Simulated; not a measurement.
Formation energy of Ac2N in the antifluorite structure

Level of theory: DFT, PBEsol, scalar-relativistic, no spin polarisation; plane waves to 600 eV with PAW datasets, Γ-centred 10×10×10 mesh, 0.05 eV Gaussian smearing. The datasets are the program's generated set soft_2.

The start was a prototype's sites filled with these elements, not a measured cell.

It takes space group Fm-3m (No. 225, cubic). Conventional cell: a = 6.599 Å, b = 6.599 Å, c = 6.599 Å, α = 90.00°, β = 90.00°, γ = 90.00°. Ac (site symmetry -43m) has 4 N at 2.86 Å as nearest neighbours. Around N (site symmetry m-3m) lie 8 Ac at 2.86 Å. (Neighbours are counted to 15 % beyond the shortest distance.)

The elements were computed in their standard states (gases as isolated molecules) with the same datasets, cutoff and functional (metals past bismuth relaxed, though not below 94.5 % of their measured volumes, the rest of the way estimated from pressure and bulk modulus). Total energies depend on the potentials used, so only differences within one code and one set of settings carry meaning.

Energy of the relaxed cell (3 atoms, smearing extrapolated to zero): -32095.635 eV. Elements, in eV/atom: Ac -15858.377, N -378.478.

Task: What is the formation energy?

Result: [-32095.635 − (2 × -15858.377 + 1 × -378.478)] / 3 = -0.13 eV/atom, or -13 kJ per mole of atoms.

The value is for 0 K, without zero-point energy and without any correction for the binding of gas molecules. The functional's error in the binding of N₂ enters directly. A negative value shows stability against the elements alone, not against other compounds or structures.

The calculation's cell holds 47 valence electrons, an odd number. Without magnetic order each band takes two, so one stays part-filled and the crystal must be a metal. A formal count (Ac³⁺, N³⁻) leaves 3 electrons a formula unit beyond the anions' closed shells. They go into the bands above the anion p states, which fits the metal found.

No spin–orbit coupling, a notable omission for heavy elements. Spin polarisation wasn't tried.

Cost: 5 of the runs behind this (PBEsol single point; inputs of 3 atoms) needed 3.3 to 14 s of wall time each (median 3.7 s), on 4 threads (processor not recorded). The program was a development build.
